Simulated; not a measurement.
**ThTeO, relaxation**

Run with:

```bash
dft run input.yaml --threads 2 --pin off --max-ram 2560MiB --backend cpu --events-out ev --progress --plain --runs-dir out
```

Input:

```yaml
crystal:
  lattice:
    - [4.131486, 0.0, 0.0]
    - [0.0, 4.131486, 0.0]
    - [0.0, 0.0, 7.554841]
  atoms:
    - { symbol: Th, position: [0.25, 0.25, 0.17116] }
    - { symbol: Th, position: [0.75, 0.75, 0.82884] }
    - { symbol: Te, position: [0.25, 0.25, 0.63421] }
    - { symbol: Te, position: [0.75, 0.75, 0.36579] }
    - { symbol: O, position: [0.75, 0.25, 0.0] }
    - { symbol: O, position: [0.25, 0.75, 0.0] }
  symmetry: { tolerance: 0.0003 }
kpoints:
  mp_grid: { grid: [8, 8, 5], shift: [0, 0, 0] }
magnetization:
  spin_polarized: false
scf:
  occupations: { method: fermi_dirac }
  lower_state_search: "off"
hamiltonian:
  pseudopotentials: { kind: paw }
  xc: pbesol
basis:
  ecutwfc: 420
  fft_grid_basis: typed
relax:
  max_steps: 40
  cell: { p_target: 0.0 }
output:
  forces: true
  stress: true
  eigenvalues: true
  bader: true
  populations: true
  elf: true
  write_potential: true
  volumetric_format: npy
  dos:
    e_range: [-12, 8]
    de: 0.05
    projected: { site_lists: { O: [O], Te: [Te], Th: [Th] } }
checkpoint:
  read: saved_state
```

Origin of the cell: a database entry, scaled a little.

The smearing width isn't typed, so it takes its default of 0.1 eV.

The saved state is a converged single point of the same cell.

Steps («new basis» is an SCF on plane waves selected anew at the same cell):

```csv
step,ΔF (meV/atom),max force component (eV/Å),P (GPa),volume (Å³),SCF iterations,step was
1,0.0,0.486,-2.89,128.95,6,accepted
2,11.1,1.155,5.33,122.24,7,rejected
3,-6.1,0.127,0.08,125.96,11,accepted
4,-6.2,0.030,-0.05,126.19,6,accepted
5,-6.3,0.002,-0.01,126.14,6,accepted
6,-5.7,0.002,-0.04,126.14,6,new basis
7,-5.7,0.001,0.00,126.09,5,accepted
8,-5.7,0.001,0.00,126.09,6,new basis
```

Step 1, with forces in eV/Å:

```xyz
6
Lattice="4.131 0.000 0.000 0.000 4.131 0.000 0.000 0.000 7.555" Properties=species:S:1:pos:R:3:forces:R:3 pbc="T T T" step=1
Th    1.033    1.033    1.293    0.000    0.000   -0.486
Th    3.099    3.099    6.262    0.000    0.000    0.486
Te    1.033    1.033    4.791    0.000    0.000   -0.060
Te    3.099    3.099    2.763    0.000    0.000    0.060
O     3.099    1.033    0.000    0.000    0.000    0.000
O     1.033    3.099    0.000    0.000    0.000    0.000
```

Step 3, with forces in eV/Å:

```xyz
6
Lattice="4.098 0.000 0.000 0.000 4.098 0.000 0.000 0.000 7.501" Properties=species:S:1:pos:R:3:forces:R:3 pbc="T T T" step=3
Th    1.024    1.024    1.276    0.000    0.000   -0.127
Th    3.073    3.073    6.225    0.000    0.000    0.127
Te    1.024    1.024    4.750    0.000    0.000   -0.064
Te    3.073    3.073    2.751    0.000    0.000    0.064
O     3.073    1.024    0.000    0.000    0.000    0.000
O     1.024    3.073    0.000    0.000    0.000    0.000
```

Step 4, with forces in eV/Å:

```xyz
6
Lattice="4.103 0.000 0.000 0.000 4.103 0.000 0.000 0.000 7.496" Properties=species:S:1:pos:R:3:forces:R:3 pbc="T T T" step=4
Th    1.026    1.026    1.267    0.000    0.000    0.030
Th    3.077    3.077    6.229    0.000    0.000   -0.030
Te    1.026    1.026    4.743    0.000    0.000    0.002
Te    3.077    3.077    2.753    0.000    0.000   -0.002
O     3.077    1.026    0.000    0.000    0.000    0.000
O     1.026    3.077    0.000    0.000    0.000    0.000
```

Step 8, with forces in eV/Å:

```xyz
6
Lattice="4.099 0.000 0.000 0.000 4.099 0.000 0.000 0.000 7.503" Properties=species:S:1:pos:R:3:forces:R:3 pbc="T T T" step=8
Th    1.025    1.025    1.270    0.000    0.000    0.000
Th    3.074    3.074    6.233    0.000    0.000    0.000
Te    1.025    1.025    4.747    0.000    0.000   -0.001
Te    3.074    3.074    2.757    0.000    0.000    0.001
O     3.074    1.025    0.000    0.000    0.000    0.000
O     1.025    3.074    0.000    0.000    0.000    0.000
```

| Quantity | Value |
| --- | --- |
| Free energy lowered by | 5.7 meV/atom |
| Volume change | -2.22 % |
| Final pressure | 0.00 GPa |
| Relaxation steps listed | 8 |

Caveats: no spin, though holes on the anions or broken bonds may carry moments; no spin-orbit coupling, though heavy elements are present; the relaxation held the start's symmetry, so the end may be a saddle point.

It ran for 110 s on 2 threads of Arm Neoverse V1, with other jobs on the host, peak memory 0.56 GiB, from a saved density.
